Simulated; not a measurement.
Input:

SiS2:
Space group I-42d (No. 122); a = b = 5.555 Å, c = 8.696 Å, α = β = γ = 90.00°

```json
[
 {"atom": "Si", "site": "4a", "symmetry": "-4..", "x": "0.0000", "y": "0.0000", "z": "0.0000"},
 {"atom": "S", "site": "8d", "symmetry": ".2.", "x": "0.2500", "y": "0.2824", "z": "0.3750"}
]
```
(The calculation used a cell of 6 atoms; values per cell refer to that cell.)

This is the r²SCAN-relaxed structure.

### Question
All from DFT-r²SCAN with PAW potentials, unless another level is named. Estimate the Bader charges.

### Answer
Si +2.67, S -1.33 e.

The first step of the workflow began from a Materials Project structure, measured or hypothetical; the Crystallography Open Database files this formula in space group No. 122, but the cells were not matched. Whether it is the stable phase at ambient conditions was not checked. The cell was relaxed with r²SCAN under the symmetry of its start; its stability against distortions is not shown here.

Potentials: the later of the program's two PAW sets.
